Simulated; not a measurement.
# Na₄TmSb and its competing phases

Method: DFT PBE, scalar-relativistic, plane waves, PAW, and for the lanthanide a 4f-in-core norm-conserving potential. Settings: cutoff 690 eV, Γ-centred meshes spaced at most about 0.3 Å⁻¹, and about 0.25 Å⁻¹ or finer for metals (2π included), Gaussian smearing. No spin polarisation.

The zero of energy is the elements' standard structures at the same level; no fitted shifts are applied.

These are static total energies at zero pressure. Spin–orbit coupling, which can matter for Sb, is left out.

The competitors are the elements and 5 reference phases of this chemical system (from databases or known types: Na3Sb, NaSb, Tm3Sb, Tm5Sb3, TmSb), relaxed at the same level; other known phases may be missing.

The candidate was reached from: random cell.

```
Na Tm Sb
1.0
     9.18208    0.00000    0.00000
     0.00000    9.18208    0.00000
     0.00000    0.00000    3.25458
Na Tm Sb
4 1 1
Direct
  0.26673 0.26673 0.50000
  0.73327 0.73327 0.50000
  0.26673 0.73327 0.50000
  0.73327 0.26673 0.50000
  0.00000 0.00000 0.50000
  0.50000 0.50000 0.50000
```

**Question.** Where does it stand against these competitors?

**Answer.** Not stable. Its formation energy is 0.386 eV/atom. The lowest competing mixture at this composition is this:

```csv
phase,space group,source,share of atoms,ΔE_f (eV/atom)
Na,-,element,0.6667,-0.0014
TmSb,Fm-3m (No. 225),COD,0.3333,-1.087
```

The lowest database cell of Na (-0.0014) lies slightly below the reference, hence the non-zero entry.

The mixture lies at -0.363 eV/atom, and the candidate lies 0.75 eV/atom above it. The candidate matches no cell in the subsets of the Crystallography Open Database and the Materials Project at hand. The margin is far too high for a likely synthesis.

The lanthanide is trivalent by construction, without f bands, f moments or other valences. The reference runs of the other elements, and any phases without the lanthanide, used 420 eV, which shifts energies against them by under 10 meV/atom. The lanthanide's reference is the lowest of its hcp, dhcp and fcc cells.
